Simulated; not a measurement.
## BaTiO3 with vanadium replacing Ba, one structure, two calculations

Cell: a supercell of BaTiO3 (cubic perovskite type, Pm-3m) built from a refined structure from the COD, with the ions relaxed around the defect (PBE).

Space group Fmm2 (No. 42); a = 8.0120, b = 11.3307, c = 11.3307 Å.

```csv
site,Wyckoff,site symmetry,x,y,z
V,4a,mm2,0.5000,0.0000,0.9093
Ba2,4a,mm2,0.0000,0.0000,0.0010
Ba3,8c,m..,0.5000,0.7513,0.2457
Ti5,8d,.m.,0.2645,0.0000,0.2348
Ti7,8b,..2,0.2500,0.2500,0.9955
O9,16e,1,0.2527,0.8744,0.1357
O11,16e,1,0.2909,0.1184,0.8907
O17,4a,mm2,0.5000,0.0000,0.2670
O18,4a,mm2,0.0000,0.0000,0.2497
O19,8c,m..,0.5000,0.2673,0.0024
```

One atom of each set is listed; the run and its k-mesh use a cell of 20 atoms with edges of 6.94, 6.94, 6.94 Å.

First run. All values are calculated (DFT, PBE, plane waves and PAW, scalar-relativistic, collinear spin, 420 eV cutoff, Γ-centred 3×3×3 k-points, Fermi–Dirac smearing 0.01 eV, cell charge +1), not measured. Start moments as typed (μB): 2 on each V, none on the rest.

```csv
site,V_zz (10²¹ V/m²),η,m (μB)
V,-10.14,0.21,1.33
Ba2,-9.06,0.25,0.00
Ba3,-6.60,0.50,0.00
Ti5,2.79,0.86,0.01
Ti7,2.73,0.76,0.03
O9,1.93,0.67,0.00
O11,-3.08,0.85,0.00
O17,2.20,0.53,0.00
O18,1.36,0.86,-0.02
O19,-3.28,0.69,0.00
```

Second run. The same atoms and settings, except that a Hubbard term is added (U = 3.1 eV on V d).

Problem. What does the second run give?

Solution. 

```csv
site,V_zz,η,change of V_zz,m (μB)
V,-10.44,0.17,-0.30,1.42
Ba2,-8.97,0.30,+0.09,0.00
Ba3,-6.38,0.50,+0.22,0.00
Ti5,2.85,0.85,+0.06,0.00
Ti7,2.74,0.78,+0.01,0.01
O9,1.99,0.62,+0.06,0.00
O11,-3.13,0.75,-0.05,-0.01
O17,2.23,0.50,+0.03,0.00
O18,-2.10,0.42,–,-0.03
O19,-3.37,0.69,-0.09,0.00
```

The largest change of V_zz along a kept axis is on V, from -10.14 to -10.44. The whole tensor moves most on O18, by 0.83 along its most changed direction. In per cent, |V_zz| changes by +3 on V, -3 to -1 on Ba, 0 to +2 on Ti, +1 to +3 on O (all sites that start above 0.5, bar those whose gradient vanishes or changes sign or whose main axis turns by over 40°). On O18 the largest principal value lies along another axis in the second run, so the two V_zz can't be compared directly.

The defect repeats with the cell of 20 atoms, so it feels its images: sites between two images don't show the values beside a lone defect, and zeros or small values of η there can come from the images' arrangement. O carries a gradient in the pure host already, so the values there aren't the defect's effect alone. This high-symmetry form of BaTiO3 is unstable when cold, to polar off-centring of Ti. The symmetry of the cell holds that distortion back, wholly or in part, and it would change the field gradients, the more the larger the distortion. A uniform background compensates the cell's charge.
For the first run: The centre was started off its lattice site, so that it could distort. Without spin–orbit coupling (the program notes it for Ba) the gradients can shift by some per cent, and by up to a factor of two, as the program warns.
For the second run: Without spin–orbit coupling (the program notes it for Ba) the gradients can shift by some per cent, and by up to a factor of two, as the program warns.

Time and hardware: of two timed runs behind this (inputs of 20 atoms), the shorter took 9.9 min of wall time and the longer 16 min, on one thread of Arm Neoverse V1. Launch command: `dft run input.yaml --threads 1 --pin off --max-ram 3072MiB --backend cpu --events-out ev --progress --plain --runs-dir out`. The machines were shared, and the program was a development build.
